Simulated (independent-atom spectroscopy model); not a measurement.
**Na₂ZrCoP₄O₁₄: ion backscattering**

Material: Na₂ZrCoP₄O₁₄, density 3.25 g/cm³ (from a DFT-relaxed cell). Calculated for a thin film: kinematic factor at the mean atomic weight, Rutherford cross section in the laboratory frame with L'Ecuyer screening, area = atoms × cross section. Energy loss, isotope splitting and nuclear resonances are left out, resolution is ideal, and atoms about as light as the ion give no peak.

Input settings:

```yaml
task: "rbs"
elements: ["Na", "Zr", "Co", "P", "O"]
counts: [2, 1, 1, 4, 14]
density: 3.25   # g/cm^3
ion: "He"
ion_energy: 2.3   # MeV
scattering_angle: 160   # deg
```

Conditions: 2.3 MeV ⁴He ions, scattering angle 160°.

```tsv
energy (keV)	assignment	relative intensity	kinematic factor	cross section (b/sr)
853	O	50.0	0.3708	0.0590
1162	Na	14.4	0.5053	0.119
1389	P	54.9	0.6040	0.227
1767	Co	45.4	0.7681	0.750
1940	Zr	100.0	0.8434	1.65
```

Question: How do the shares of the listed intensity compare with the atomic fractions?

Answer: Zr: 37.8 % of the intensity, 4.5 % of the atoms; P: 20.7 % of the intensity, 18.2 % of the atoms; O: 18.9 % of the intensity, 63.6 % of the atoms; Co: 17.2 % of the intensity, 4.5 % of the atoms; Na: 5.4 % of the intensity, 9.1 % of the atoms. The Rutherford cross section grows roughly as Z².
